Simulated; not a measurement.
# RbBiF6: settings compared

input.yaml:

```yaml
crystal:
  lattice:
    - [3.90386, 2.253892, 2.662309]
    - [-3.90386, 2.253892, 2.662309]
    - [0.0, -4.507794, 2.662309]
  atoms:
    - { symbol: Bi, position: [0.0, 0.0, 0.0] }
    - { symbol: Rb, position: [0.5, 0.5, 0.5] }
    - { symbol: F, position: [0.716, 0.789, 0.103] }
    - { symbol: F, position: [0.103, 0.716, 0.789] }
    - { symbol: F, position: [0.789, 0.103, 0.716] }
    - { symbol: F, position: [0.284, 0.211, 0.897] }
    - { symbol: F, position: [0.897, 0.284, 0.211] }
    - { symbol: F, position: [0.211, 0.897, 0.284] }
  symmetry: { tolerance: 0.0003 }
kpoints:
  mp_grid: { grid: [4, 4, 4], shift: [0, 0, 0] }
magnetization:
  spin_polarized: false
scf:
  occupations: { method: fermi_dirac }
hamiltonian:
  pseudopotentials: { kind: paw }
  xc: r2scan
basis:
  ecutwfc: 500
output:
  forces: true
  stress: true
  eigenvalues: true
```

Run with:

```bash
dft run input.yaml --threads 1 --pin off --max-ram 2560MiB --backend cpu --events-out ev --progress --plain --runs-dir out
```

Origin of the cell: a database entry, scaled a little.

The smearing width isn't typed, so it takes its default of 0.1 eV.

Output of this run (shortened):

```
SCF iter   1: F=—  HF=-20548.474217 eV  Δρ=8.43e-3  dr2=8.47e-2  dr2_τ=2.72e-1  defer=11
SCF iter   2: F=—  HF=-20548.574353 eV  Δρ=4.11e-3  dr2=8.82e-3  dr2_τ=2.15e-3  defer=34
SCF iter   3: F=—  HF=-20548.575669 eV  Δρ=1.54e-3  dr2=1.94e-3  dr2_τ=2.34e-4  defer=20
SCF iter   4: F=—  HF=-20548.575540 eV  Δρ=1.73e-4  dr2=2.16e-5  dr2_τ=4.31e-6  defer=20
SCF iter   5: F=—  HF=-20548.575562 eV  Δρ=3.21e-5  dr2=1.42e-6  dr2_τ=2.27e-7  defer=20
SCF iter   6: F=-20548.575563 eV  HF=-20548.575563 eV  Δρ=7.25e-6  dr2=6.64e-8  dr2_τ=6.52e-9
SCF 1 converged in 6 iterations: F = -20548.575563 eV  dr2 = 6.64e-8
SCF converged after 6 iterations
Free energy (F): -20548.575563 eV
Harris-Foulkes:  -20548.575563 eV  (|F-HF|=4.05e-8)
Internal energy: -20548.575563 eV  (E = F + TS)
E sigma→0 (E₀):  -20548.575563 eV
Fermi energy:    2.573003 eV
--- Per-component energies (eV) ---
  E_band       = -607.701618
  E_kinetic    = 1747.781693
  E_local      = -7038.312611  (includes V_loc(G=0)·N_el)
  E_nonlocal   = 1190.654233
  E_hartree    = 2594.057289
  E_xc         = -733.560413
  E_vxc        = -994.825085  (∫ρ·V_xc dr)
  E_paw        = -14557.576870  (= ΣΔE_a)
  E_vpaw       = -771.317374  (= ΣTr[D̂ρ^β])
  E_aug_tail   = 0.005828  (compensation charges beyond the density's cutoff)
  E_vtau       = 70.206823  (kinetic-family band-sum trace: ∫τ·v_τ [+ j·A + Jᵃ·Aᵃ] dr)
  E_ewald      = -3752.164983
  E_core_change = 0.540271  (= ΣΔE_core)
  E_smearing   = -0.000000  (= −TS)
  Σ components = -20548.575563   (vs F -20548.575563, Δ=0.00e0)
--- Forces (eV/Å), atoms counted from 1 ---
  atom   1  Bi     0.000000    -0.000000     0.000000
  atom   2  Rb     0.000000     0.000000     0.000000
  atom   3  F     -0.345580    -1.812276    -1.714888
  atom   4  F      1.742268     0.606859    -1.714886
  atom   5  F     -1.396688     1.205421    -1.714886
  atom   6  F      0.345580     1.812276     1.714888
  atom   7  F     -1.742268    -0.606859     1.714886
  atom   8  F      1.396688    -1.205421     1.714886
  max |Σ_I F_I| component: 2.22e-16 eV/Å
--- Stress (GPa, compression-positive) ---
        9.505141      -0.000001      -0.000000
        0.000001       9.505141      -0.000001
        0.000000      -0.000001      11.703340
  P = ⅓ Tr σ = 10.2379 GPa (102.379 kbar)
```

The same input was run again with these changes:

1. `scf.algorithm` default → density_mixing
2. `scf.convergence.dr2_threshold` default → 1.0e-08; `scf.mixing.preconditioner` default → kerker_dos
3. `scf.n_extra_bands` default → 2; `kpoints.mp_grid.shift` [0, 0, 0] → [0.5, 0.5, 0.5]
4. `scf.n_extra_bands` default → 1; `basis.ecutwfc` 500 → "33.1 Ry"; `scf.mixing.preconditioner` default → ldos

```
 run        end  SCF iterations  P (GPa)  max force component (eV/Å)  moment (μB)  ΔE(σ→0) (meV/atom)
base  converged               6    10.24                       1.812            –                   0
   1  converged               6    10.24                       1.812            –                0.00
   2  converged               8    10.24                       1.812            –                0.00
   3  converged               7    10.24                       1.812            –                0.00
   4  converged               6    10.26                       1.816            –                1.36
```

Energies are compared only where functional, datasets, charge and starting cell are the same.

Caveats of the base run: no spin-orbit coupling, though heavy elements are present.

Run 4: the cutoff lies below the datasets' advice.

The base run ran for 11 s on 1 thread of Intel(R) Xeon(R) Platinum 8375C CPU @ 2.90GHz (Ice Lake), with other jobs on the host, peak memory 0.74 GiB, from the program's own first density.
